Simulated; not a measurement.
hypothetical Ag (simple cubic)

```
Ag
1.0
    2.75034     0.00000     0.00000
    0.00000     2.75034     0.00000
    0.00000     0.00000     2.75034
Ag
1
Direct
  0.00000   0.00000   0.00000
```

The slice is a {100} plane (indices of the conventional cell) through the point (0.000, 0.000, 0.000) (fractional), spanned by u = [100] and v = [010] in vectors of this cell: u (2.75 Å) and v (2.75 Å, at 90° to u). It covers one period; positions are fractions (u, v).

These are PBE (plane waves to 420 eV, PAW, scalar-relativistic) values and carry that method's errors. k mesh 17×17×17. Near the nuclei the fields are pseudised (PAW); where an atom keeps semicore shells as valence, they peak there. Ag was placed on the given prototype; in this space group it isn't among the measured cells at hand, so it is a hypothetical phase, unless it forms under other conditions; the measured ambient cells at hand have space group No. 225. Ag was relaxed with its symmetry unable to fall.

**Question.** What is the ELF at the midpoint of the shortest Ag–Ag line in this plane (2.75 Å)?

**Answer.** 0.17.

**Question.** What is the valence density on the shortest Ag–Ag line in this plane (2.75 Å), at its midpoint?

**Answer.** 0.26 e/Å³.

**Question.** Predict the map of the electron localisation function (ELF) on the slice.

**Answer.** 
| v \ u | 0.00 | 0.15 | 0.30 | 0.45 | 0.60 | 0.75 | 0.90 |
|---|---|---|---|---|---|---|---|
| 0.90 | x | x | 0.36 | 0.17 | 0.19 | 0.46 | x |
| 0.80 | 0.58 | 0.50 | 0.28 | 0.17 | 0.18 | 0.36 | 0.55 |
| 0.70 | 0.39 | 0.32 | 0.19 | 0.16 | 0.16 | 0.23 | 0.36 |
| 0.60 | 0.20 | 0.19 | 0.16 | 0.15 | 0.15 | 0.17 | 0.19 |
| 0.50 | 0.17 | 0.17 | 0.15 | 0.14 | 0.14 | 0.16 | 0.17 |
| 0.40 | 0.20 | 0.19 | 0.16 | 0.15 | 0.15 | 0.17 | 0.19 |
| 0.30 | 0.39 | 0.32 | 0.19 | 0.16 | 0.16 | 0.23 | 0.36 |
| 0.20 | 0.58 | 0.50 | 0.28 | 0.17 | 0.18 | 0.36 | 0.55 |
| 0.10 | x | x | 0.36 | 0.17 | 0.19 | 0.46 | x |
| 0.00 | x | x | 0.39 | 0.17 | 0.20 | 0.49 | x |

Values: electron localisation function (ELF). Points within 0.5 Å of a nucleus are blanked (x), as the pseudised field means little there.
